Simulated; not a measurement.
**Question.** Hg (bcc (W type), Im-3m) is relaxed with PBE (plane waves, PAW). What lattice parameters of the conventional cell result?

**Answer.** a = 3.890 Å.

These are the values of the symmetrised cell.

The workflow started from a Materials Project entry (that database holds measured and hypothetical structures alike); the Crystallography Open Database copy checked does not list it. It is not the usual solid phase (space group No. 166). The PBE relaxation kept the symmetry of its start; its stability against distortions is not shown here. The substance is a gas or liquid at ambient conditions. Spin–orbit coupling is left out wherever it is not named.

Potentials: the later of the program's two PAW sets.
